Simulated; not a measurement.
A run. Input:

Input:
```yaml
crystal:
  lattice:
    - [5.7062031404, 0.0, 0.0]
    - [0.0, 5.7062031404, 0.0]
    - [0.0, 0.0, 5.7062031404]
  atoms:
    - { symbol: Cs, position: [0.0, 0.0, 0.0] }
    - { symbol: Pb, position: [0.5, 0.5, 0.5] }
    - { symbol: Cl, position: [0.0, 0.5, 0.5] }
    - { symbol: Cl, position: [0.5, 0.5, 0.0] }
    - { symbol: Cl, position: [0.5, 0.0, 0.5] }
kpoints:
  mp_grid: { grid: [3, 3, 3] }
hamiltonian:
  xc: hse06
  pseudopotentials: { kind: paw }
magnetization: { noncollinear: true, spin_orbit: true }
scf:
  n_extra_bands: 12
  occupations: { method: gaussian, width: 0.02 }
output:
  eigenvalues: true
  eigenstates:
    e_range: [-9.0, 12.3]
    kpoints:
      - [-0.5, -0.5, -0.5]  # VBM
      - [-0.5, -0.5, -0.5]  # CBM
      - [0.0, 0.0, 0.0]  # GAMMA
      - [0.5, 0.5, 0.5]  # R
      - [0.5, 0.5, 0.0]  # M
      - [0.0, 0.5, 0.0]  # X
```

Output (shortened):

```
Pseudopotential: Cs, paw_fr, valence charge 9
Pseudopotential: Pb, paw_fr, valence charge 14
Pseudopotential: Cl, paw_fr, valence charge 7
Functional definition: HSE06
non-collinear run that drives no moment, with spin-orbit …
Crystal: 5 atoms, lattice volume = 185.798 Å³
Basis set: ecut = 420 eV, 3695 PW (Γ)
Bands: 56, of which v1, the nominal top of the filled ones, is band 44 counted from 1 (43 counted from 0)
Symmetry: 48 space group operations + 48 with time reversal
k-points: 4 of 27
Projection manifold: j_resolved (fully-relativistic pseudo-atomic orbitals)
SCF iter   1: F=—  HF=-20867.148362 eV  |F-HF|=—  |Δ(HF+E_count)|=         —  Δρ=2.21e-2  dr2=2.17e0  dr2_m=0.00e0 (ungated)  ethr=1.00e-1  |M|=0.00e0 ∫|m|=0.00e0 μB  |m|>n=0.0e0 m-floor=0.0e0 τ_xc=0.0e0  β_m=0.30  ⟨swp⟩=7.0  Hψ=804  notcnv=0
preconditioner: auto → none
SCF iter   2: F=—  HF=-20866.377941 eV  |F-HF|=—  |Δ(HF+E_count)|=   7.70e-1  Δρ=1.18e-2  dr2=6.28e-1  dr2_m=0.00e0 (ungated)  ethr=4.94e-3  |M|=0.00e0 ∫|m|=0.00e0 μB  |m|>n=0.0e0 m-floor=0.0e0 τ_xc=0.0e0  β_m=0.46  ⟨swp⟩=6.2  Hψ=592  notcnv=0  defer=14
iter 3 solved again at ethr=3.43e-5 eV; its pass at ethr=1.43e-3 eV (dr2=1.51e-2 eV) is discarded
SCF iter   3: F=—  HF=-20866.109708 eV  |F-HF|=—  |Δ(HF+E_count)|=   2.68e-1  Δρ=3.19e-3  dr2=1.57e-2  dr2_m=0.00e0 (ungated)  ethr=3.43e-5  |M|=0.00e0 ∫|m|=0.00e0 μB  |m|>n=0.0e0 m-floor=0.0e0 τ_xc=0.0e0  β_m=0.53  ⟨swp⟩=5.8  Hψ=1300  notcnv=0  defer=34
SCF iter   4: F=—  HF=-20866.114373 eV  |F-HF|=—  |Δ(HF+E_count)|=   4.66e-3  Δρ=1.30e-3  dr2=2.35e-3  dr2_m=0.00e0 (ungated)  ethr=3.43e-5  |M|=0.00e0 ∫|m|=0.00e0 μB  |m|>n=0.0e0 m-floor=0.0e0 τ_xc=0.0e0  β_m=0.60  ⟨swp⟩=4.5  Hψ=582  notcnv=0  defer=24
SCF iter   5: F=-20866.115914 eV  HF=-20866.115859 eV  |F-HF|=5.47e-5  |Δ(HF+E_count)|=   1.49e-3  Δρ=2.19e-4  dr2=8.08e-5  dr2_m=0.00e0 (ungated)  ethr=5.33e-6  |M|=0.00e0 ∫|m|=0.00e0 μB  |m|>n=0.0e0 m-floor=0.0e0 τ_xc=0.0e0  ⟨swp⟩=5.5  Hψ=636  notcnv=0  defer=12
SCF 1 stopped early in 5 iterations: F = -20866.115914 eV  dr2 = 8.08e-5
Crystal: 5 atoms, lattice volume = 185.798 Å³
Projection manifold: j_resolved (fully-relativistic pseudo-atomic orbitals)
Exchange kernel: α = 0.2500, screened, ω = 0.2079 Å⁻¹, Wigner–Seitz truncation, v(0) = 1039.8460 eV·Å³, q-mesh 3×3×3, nearest image of the exchange supercell L …
Frozen-core exchange: fock
SCF iter   1: F=—  HF=-20842.628551 eV  |F-HF|=—  |Δ(HF+E_count)|=         —  Δρ=3.52e-3  dr2=2.27e-2  dr2_m=0.00e0 (ungated)  ethr=1.84e-6  |M|=0.00e0 ∫|m|=0.00e0 μB  |m|>n=0.0e0 m-floor=0.0e0 τ_xc=0.0e0  β_m=0.30  ⟨swp⟩=11.2  Hψ=1216  notcnv=0
preconditioner: auto → none
SCF iter   2: F=—  HF=-20842.622722 eV  |F-HF|=—  |Δ(HF+E_count)|=   5.83e-3  Δρ=2.08e-3  dr2=7.19e-3  dr2_m=0.00e0 (ungated)  ethr=1.84e-6  |M|=0.00e0 ∫|m|=0.00e0 μB  |m|>n=0.0e0 m-floor=0.0e0 τ_xc=0.0e0  β_m=0.51  ⟨swp⟩=4.8  Hψ=724  notcnv=0
SCF iter   3: F=—  HF=-20842.620557 eV  |F-HF|=—  |Δ(HF+E_count)|=   2.16e-3  Δρ=4.05e-4  dr2=1.26e-3  dr2_m=0.00e0 (ungated)  ethr=1.84e-6  |M|=0.00e0 ∫|m|=0.00e0 μB  |m|>n=0.0e0 m-floor=0.0e0 τ_xc=0.0e0  β_m=0.50  ⟨swp⟩=3.5  Hψ=652  notcnv=0
SCF iter   4: F=—  HF=-20842.628428 eV  |F-HF|=—  |Δ(HF+E_count)|=   7.87e-3  Δρ=4.44e-4  dr2=4.29e-4  dr2_m=0.00e0 (ungated)  ethr=5.39e-7  |M|=0.00e0 ∫|m|=0.00e0 μB  |m|>n=0.0e0 m-floor=0.0e0 τ_xc=0.0e0  β_m=0.50  ⟨swp⟩=4.5  Hψ=788  notcnv=0
SCF iter   5: F=—  HF=-20842.628269 eV  |F-HF|=—  |Δ(HF+E_count)|=   1.60e-4  Δρ=5.17e-5  dr2=1.79e-5  dr2_m=0.00e0 (ungated)  ethr=5.39e-7  |M|=0.00e0 ∫|m|=0.00e0 μB  |m|>n=0.0e0 m-floor=0.0e0 τ_xc=0.0e0  β_m=0.66  ⟨swp⟩=3.2  Hψ=520  notcnv=0
SCF iter   6: F=-20842.628362 eV  HF=-20842.628365 eV  |F-HF|=3.05e-6  |Δ(HF+E_count)|=   9.63e-5  Δρ=4.84e-5  dr2=5.33e-6  dr2_m=0.00e0 (ungated)  ethr=7.29e-9  |M|=0.00e0 ∫|m|=0.00e0 μB  |m|>n=0.0e0 m-floor=0.0e0 τ_xc=0.0e0  ⟨swp⟩=5.0  Hψ=792  notcnv=0
SCF 2 stopped early in 6 iterations: F = -20842.628362 eV  dr2 = 5.33e-6
hybrid outer 1: dexx = +8.730e-3 eV, tail = 2.90e-5 eV
Crystal: 5 atoms, lattice volume = 185.798 Å³
Projection manifold: j_resolved (fully-relativistic pseudo-atomic orbitals)
Exchange kernel: α = 0.2500, screened, ω = 0.2079 Å⁻¹, Wigner–Seitz truncation, v(0) = 1039.8460 eV·Å³, q-mesh 3×3×3, nearest image of the exchange supercell L …
Frozen-core exchange: fock
SCF iter   1: F=—  HF=-20842.628249 eV  |F-HF|=—  |Δ(HF+E_count)|=         —  Δρ=2.35e-5  dr2=7.67e-7  dr2_m=0.00e0 (ungated)  ethr=3.30e-7  |M|=0.00e0 ∫|m|=0.00e0 μB  |m|>n=0.0e0 m-floor=0.0e0 τ_xc=0.0e0  β_m=0.30  ⟨swp⟩=6.8  Hψ=556  notcnv=0
preconditioner: auto → none
SCF iter   2: F=—  HF=-20842.628249 eV  |F-HF|=—  |Δ(HF+E_count)|=   1.36e-7  Δρ=1.14e-5  dr2=1.76e-7  dr2_m=0.00e0 (ungated)  ethr=1.61e-9  |M|=0.00e0 ∫|m|=0.00e0 μB  |m|>n=0.0e0 m-floor=0.0e0 τ_xc=0.0e0  β_m=0.46  ⟨swp⟩=4.0  Hψ=616  notcnv=0
iter 3 solved again at ethr=2.54e-11 eV; its pass at ethr=2.65e-10 eV (dr2=1.12e-8 eV) is discarded
SCF iter   3: F=-20842.628249 eV  HF=-20842.628249 eV  |F-HF|=1.69e-9  |Δ(HF+E_count)|=   7.09e-9  Δρ=4.47e-6  dr2=6.91e-8  dr2_m=0.00e0 (ungated)  ethr=2.54e-11  |M|=0.00e0 ∫|m|=0.00e0 μB  |m|>n=0.0e0 m-floor=0.0e0 τ_xc=0.0e0  ⟨swp⟩=4.5  Hψ=1044  notcnv=0
SCF 3 converged in 3 iterations: F = -20842.628249 eV  dr2 = 6.91e-8
hybrid outer 2: dexx = +2.796e-7 eV, tail = 1.50e-7 eV, Δε = 3.92e-3 eV (about 4.01e-4 eV left of the loop's levels)
NSCF: frozen V_eff on 6 k-points
hybrid SCF converged: 2 outer / 9 inner (+5 warm-up), last move |dexx| = 2.80e-7 eV, tail = 1.50e-7 eV
Stability not checked (fock_operator)
Magnetization: |M| = 0.0000 μB,  M = (+0.0000, +0.0000, +0.0000) μB
Absolute magnetization: 0.0000 μB (∫|m|)
  site 0: m = (+0.0000, +0.0000, +0.0000) μB, |m| = 0.0000 μB  (R = 1.66 Å)
  site 1: m = (+0.0000, +0.0000, +0.0000) μB, |m| = 0.0000 μB  (R = 1.18 Å)
  site 2: m = (+0.0000, +0.0000, +0.0000) μB, |m| = 0.0000 μB  (R = 1.18 Å)
  site 3: m = (+0.0000, +0.0000, +0.0000) μB, |m| = 0.0000 μB  (R = 1.18 Å)
  site 4: m = (+0.0000, +0.0000, +0.0000) μB, |m| = 0.0000 μB  (R = 1.18 Å)
Free energy (F): -20842.628249 eV
Frozen-core exchange: fock
Harris-Foulkes:  -20842.628249 eV  (|F-HF|=1.69e-9)
Internal energy: -20842.628249 eV  (E = F + TS)
E sigma→0 (E₀):  -20842.628249 eV
Fermi energy:    3.683772 eV
--- Per-component energies (eV) ---
  E_band       = -317.213383
  E_kinetic    = 910.588652
  E_local      = -2730.287443  (includes V_loc(G=0)·N_el)
  E_nonlocal   = 465.468397
  E_hartree    = 1035.097161
  E_xc         = -574.180139
  E_vxc        = -499.801170  (∫ρ·V_xc dr)
  E_exx        = -93.190065  (= α·E_x^exact, valence–valence)
  E_paw        = -17517.985738  (= ΣΔE_a)
  E_vpaw       = -346.995573  (= ΣTr[D̂ρ^β])
  E_aug_tail   = 0.000320  (compensation charges beyond the density's cutoff)
  E_ewald      = -2337.984956
  E_core_change = -0.154438  (= ΣΔE_core)
  E_smearing   =  0.000000  (= −TS)
  E_closure    = 0.000000  (closes the sum)
  Σ components = -20842.628249   (vs F -20842.628249, Δ=0.00e0)
  [band-id]    e_kinetic+e_local+e_nonlocal+2·e_hartree+e_vxc+2·e_exx+e_vpaw+e_augmentation_tail = -317.212625   (vs E_band -317.213383, Δ=7.58e-4)
--- Band table (eV) ---
  k-point 0: bands = ["-19.8621", "-19.8621", "-16.6409", "-16.6409", "-16.6409", "-16.6409", "-14.2226", "-14.2226", "-14.2226", "-14.2226", "-13.9586", "-13.9586", "-13.5038", "-13.5038", "-12.6357", "-12.6357", "-12.6357", "-12.6357", "-6.8574", "-6.8574", …
  k-point 1: bands = ["-19.8607", "-19.8607", "-16.6410", "-16.6410", "-16.6267", "-16.6267", "-14.2225", "-14.2225", "-14.1472", "-14.1472", "-13.9596", "-13.9596", "-13.3659", "-13.3659", "-12.9169", "-12.9169", "-12.6344", "-12.6344", "-6.8492", "-6.8492", …
  k-point 2: bands = ["-19.8595", "-19.8595", "-16.6341", "-16.6341", "-16.6193", "-16.6193", "-14.1902", "-14.1902", "-14.0822", "-14.0822", "-13.9606", "-13.9606", "-13.2801", "-13.2801", "-12.9912", "-12.9912", "-12.7948", "-12.7948", "-6.8533", "-6.8533", …
  k-point 3: bands = ["-19.8584", "-19.8584", "-16.6194", "-16.6194", "-16.6194", "-16.6194", "-14.0825", "-14.0825", "-14.0819", "-14.0819", "-13.9617", "-13.9617", "-13.2302", "-13.2302", "-12.9927", "-12.9927", "-12.9840", "-12.9840", "-6.8692", "-6.8692", …
```

Cost: about 13 core-minutes (a rough figure) on shared cores.

The points marked VBM and CBM come from a semilocal run.

Space group Pm-3m (cubic perovskite). This is a known high-temperature phase of the composition, computed here at zero pressure and temperature. Symmetry was held in the HSE06 relaxation; whether a distortion lowers the energy is not shown.

Potentials: the later of the program's two PAW sets.

The program is a plane-wave DFT code.
